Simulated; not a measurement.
A run. Input:

Input:
```yaml
crystal:
  lattice:
    - [1.7693665524, 1.0215442553, 8.1990178755]
    - [-1.7693665524, 1.0215442553, 8.1990178755]
    - [0.0, -2.0430885107, 8.1990178755]
  atoms:
    - { symbol: Tl, position: [0.0, 0.0, 0.0] }
    - { symbol: Tl, position: [0.2209850873, 0.2209850873, 0.2209850873] }
    - { symbol: Tl, position: [0.7790149127, 0.7790149127, 0.7790149127] }
kpoints:
  mp_grid: { grid: [13, 13, 13] }
  band_path:
    path:
      - [[0.0, 0.0, 0.0], [0.5, 0.5, 0.5], [0.8229843081, 0.1770156919, 0.5]]  # Γ-T-H_2
      - [[0.5, -0.1770156919, 0.1770156919], [0.5, 0.0, 0.0], [0.0, 0.0, 0.0], [0.338507846, -0.338507846, 0.0]]  # H_0-L-Γ-S_0
      - [[0.661492154, 0.0, 0.338507846], [0.5, 0.0, 0.5], [0.0, 0.0, 0.0]]  # S_2-F-Γ
    npoints: 16
hamiltonian:
  xc: r2scan
  dispersion: d4
  pseudopotentials: { kind: paw }
scf:
  n_extra_bands: 8
  convergence: { dr2_threshold: 0.0000000001 }
  occupations: { method: gaussian, width: 0.1 }
checkpoint: { write: metal.run }
output:
  forces: true
  stress: true
  eigenvalues: true
  cutoff_correction: 700 eV
  dos:
    e_range: [-15.0, 12.0]
    de: 0.05
    nscf_kmesh: { grid: [20, 20, 20] }
    projected: { site_lists: { cell: [Tl] } }
```

Output (shortened):

```
basis.fft_grid_basis auto: the FFT boxes are laid along the combinations [[1, 0, -1], [0, 1, -1], [0, 0, 1]] of the cell's own vectors, 3.539, 3.539 and 8.450 …
Pseudopotential: Tl, paw, valence charge 13
Functional definition: r2SCAN
Crystal: 3 atoms, lattice volume = 88.918 Å³
Basis set: ecut = 500 eV, 2279 PW (Γ), FFT grids on a1−a3, a2−a3, a3, exchange–correlation on 108×108×256 points (64 copies of the dense FFT grid, shifted against one another)
Bands: 28, of which v1, the nominal top of the filled ones, is band 20 counted from 1 (19 counted from 0)
Symmetry: 12 space group operations
Space group: R-3m (ITA 166), of the structure as read, at distance tolerance 4.5e-5 Å
k-points: 231 of 2197
SCF iter   1: F=—  HF=-34376.071603 eV  |F-HF|=—  |Δ(HF+E_count)|=         —  Δρ=8.15e-3  dr2=5.20e-2  dr2_τ=1.83e-2  ethr=1.77e-3  ⟨swp⟩=7.4  Hψ=32659  notcnv=0  defer=15
preconditioner: auto → Kerker (q_TF=auto, 2.378 Å⁻¹)
SCF iter   2: F=—  HF=-34376.059142 eV  |F-HF|=—  |Δ(HF+E_count)|=   1.25e-2  Δρ=3.33e-3  dr2=1.02e-2  dr2_τ=7.93e-4  ethr=1.33e-4  ⟨swp⟩=2.8  Hψ=13386  notcnv=0  defer=332
SCF iter   3: F=—  HF=-34376.056838 eV  |F-HF|=—  |Δ(HF+E_count)|=   2.30e-3  Δρ=5.97e-4  dr2=5.54e-4  dr2_τ=7.61e-6  ethr=2.62e-5  ⟨swp⟩=2.0  Hψ=9948  notcnv=0  defer=332
SCF iter   4: F=—  HF=-34376.057175 eV  |F-HF|=—  |Δ(HF+E_count)|=   3.37e-4  Δρ=2.15e-4  dr2=5.87e-5  dr2_τ=4.21e-7  ethr=1.42e-6  ⟨swp⟩=2.1  Hψ=10307  notcnv=0  defer=332
SCF iter   5: F=—  HF=-34376.057210 eV  |F-HF|=—  |Δ(HF+E_count)|=   3.46e-5  Δρ=5.37e-5  dr2=3.25e-6  dr2_τ=1.80e-7  ethr=1.50e-7  ⟨swp⟩=3.0  Hψ=10565  notcnv=0  defer=332
SCF iter   6: F=—  HF=-34376.057212 eV  |F-HF|=—  |Δ(HF+E_count)|=   2.25e-6  Δρ=1.87e-5  dr2=4.80e-7  dr2_τ=1.21e-8  ethr=8.34e-9  ⟨swp⟩=2.0  Hψ=6959  notcnv=0  defer=332
SCF iter   7: F=—  HF=-34376.057212 eV  |F-HF|=—  |Δ(HF+E_count)|=   3.90e-7  Δρ=5.29e-6  dr2=5.10e-8  dr2_τ=2.08e-9  ethr=1.23e-9  ⟨swp⟩=3.0  Hψ=10579  notcnv=0  defer=332
SCF iter   8: F=—  HF=-34376.057213 eV  |F-HF|=—  |Δ(HF+E_count)|=   2.78e-8  Δρ=1.35e-6  dr2=2.18e-9  dr2_τ=2.38e-10  ethr=1.31e-10  ⟨swp⟩=2.1  Hψ=9689  notcnv=0  defer=332
SCF iter  10: F=-34376.057213 eV  HF=-34376.057213 eV  |F-HF|=7.28e-12  |Δ(HF+E_count)|=  4.87e-10  Δρ=1.19e-7  dr2=3.09e-11  dr2_τ=4.03e-13  ethr=1.00e-12  ⟨swp⟩=9.1  Hψ=30763  notcnv=0
SCF 1 converged in 10 iterations: F = -34376.057213 eV  dr2 = 3.09e-11
NSCF: frozen V_eff on 115 k-points
NSCF: frozen V_eff on 781 k-points
SCF converged after 10 iterations
Free energy (F): -34376.057213 eV
Harris-Foulkes:  -34376.057213 eV  (|F-HF|=7.28e-12)
Internal energy: -34376.048844 eV  (E = F + TS)
E sigma→0 (E₀):  -34376.053028 eV
Entropy (-TS):   -0.008368 eV (-2.789 meV/atom)
Estimated correction to a cutoff of 700 eV: -0.000862 eV
Fermi energy:    9.918192 eV
--- Per-component energies (eV) ---
  E_band       = -15.056034
  E_kinetic    = 1003.121155
  E_local      = -2699.343726  (includes V_loc(G=0)·N_el)
  E_nonlocal   = 951.896047
  E_hartree    = 1000.755069
  E_xc         = -655.780739
  E_vxc        = -470.063449  (∫ρ·V_xc dr)
  E_paw        = -30575.076632  (= ΣΔE_a)
  E_vpaw       = -838.368079  (= ΣTr[D̂ρ^β])
  E_aug_tail   = 0.000052  (compensation charges beyond the density's cutoff)
  E_vtau       = 36.191898  (kinetic-family band-sum trace: ∫τ·v_τ [+ j·A + Jᵃ·Aᵃ] dr)
  E_ewald      = -3404.404215
  E_disp       = -0.335138  (pairwise vdW)
  E_core_change = 3.119283  (= ΣΔE_core)
  E_smearing   = -0.008368  (= −TS)
  E_closure    =  0.000000  (closes the sum)
  Σ components = -34376.057213   (vs F -34376.057213, Δ=0.00e0)
  [band-id]    e_kinetic+e_local+e_nonlocal+2·e_hartree+e_vxc+e_vpaw+e_augmentation_tail+e_vtau = -15.055964   (vs E_band -15.056034, Δ=6.98e-5)
--- Forces (eV/Å), atoms counted from 1 ---
  atom   1  Tl     0.00000000     0.00000000     0.00000000
  atom   2  Tl     0.00000000     0.00000000    -0.00005610
  atom   3  Tl     0.00000000     0.00000000     0.00005610
  max |Σ_I F_I| component: 6.94e-18 eV/Å
--- Stress (GPa, compression-positive) ---
        0.000489       0.000000       0.000000
        0.000000       0.000489       0.000000
        0.000000       0.000000      -0.002655
  P = ⅓ Tr σ = -0.0006 GPa (-0.006 kbar)
--- Band table (eV; the first three rows and the last of 231) ---
  k-point 0: bands = ["-2.3994", "-2.3742", "-2.3133", "-2.3133", "-2.2591", "-2.2591", "-2.2319", "-2.2319", "-2.2263", "-2.1152", "-2.1152", "-1.8718", "-1.8718", "-1.8608", "-1.8608", "-0.3399", "2.2684", "2.4337", "10.9376", "11.0502", "17.8731", …
  k-point 1: bands = ["-2.3932", "-2.3639", "-2.3163", "-2.2982", "-2.2777", "-2.2383", "-2.2299", "-2.2161", "-2.2010", "-2.1210", "-2.1169", "-1.9019", "-1.8709", "-1.8690", "-1.8594", "-0.2283", "2.3012", "2.6191", "10.8046", "11.3402", "16.5221", …
  k-point 2: bands = ["-2.4026", "-2.3763", "-2.3021", "-2.2766", "-2.2711", "-2.2292", "-2.1847", "-2.1822", "-2.1702", "-2.1113", "-2.1015", "-1.9532", "-1.9074", "-1.8641", "-1.8539", "0.1108", "2.5049", "3.0603", "10.7709", "11.7549", "14.4220", …
  k-point 230: bands = ["-2.4453", "-2.3212", "-2.2951", "-2.2847", "-2.2797", "-2.2467", "-2.2436", "-2.2219", "-2.2101", "-2.0627", "-2.0603", "-1.9967", "-1.9852", "-1.8157", "-1.7893", "0.3491", "0.5133", "4.9044", "7.3796", "16.1729", "16.5190", …
```

Cost: roughly 4 core-minutes on shared cores.

The first step of the workflow began from a Materials Project structure, measured or hypothetical; the Crystallography Open Database copy checked does not list it. It is not the phase usual at ambient conditions (space group No. 194). The cell was relaxed with r²SCAN+D4 under the symmetry of its start; its stability against distortions is not shown here. The pairwise dispersion correction was not fitted to metals. Scalar-relativistic: spin–orbit coupling is off unless named, which matters more the heavier the elements.

Potentials: the later of the program's two PAW sets.

The program is a plane-wave DFT code.
